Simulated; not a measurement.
Polymorphs of BaF₂, each relaxed with plane-wave PAW PBEsol:

A: Pnma
a = 6.6428 Å, b = 4.0136 Å, c = 7.8573 Å, α = 90.00°, β = 90.00°, γ = 90.00°

| atom | site | symmetry | x | y | z |
|---|---|---|---|---|---|
| Ba | 4c | .m. | 0.2498 | 0.7500 | 0.1145 |
| F | 4c | .m. | 0.0278 | 0.2500 | 0.3329 |
| F | 4c | .m. | 0.1413 | 0.2500 | 0.9297 |

B: fluorite (Fm-3m)
a = 6.1378 Å, b = 6.1378 Å, c = 6.1378 Å, α = 90.00°, β = 90.00°, γ = 90.00°

```
atom  site  symmetry       x       y       z
----  ----  --------  ------  ------  ------
Ba      4a      m-3m  0.0000  0.0000  0.0000
F       8c      -43m  0.2500  0.2500  0.2500
```

Task: Order them by energy per atom at 0 K (lowest first) at the level PBEsol.

Result: B (+0 meV/atom), A (+32 meV/atom)

Task: Give each one's gap.

Result: A 7.06 eV; B 6.83 eV.

Not the usual ambient phase: A. All cells were relaxed under the symmetry of their starts (and spin orders); stability against distortions was not tested throughout. Scalar-relativistic: spin–orbit coupling is off unless named, which matters more the heavier the elements.

Energies hold the estimated change up to a 700 eV cutoff; steps of a few meV lie near the error of the meshes.

Potentials: the later of the program's two PAW sets.
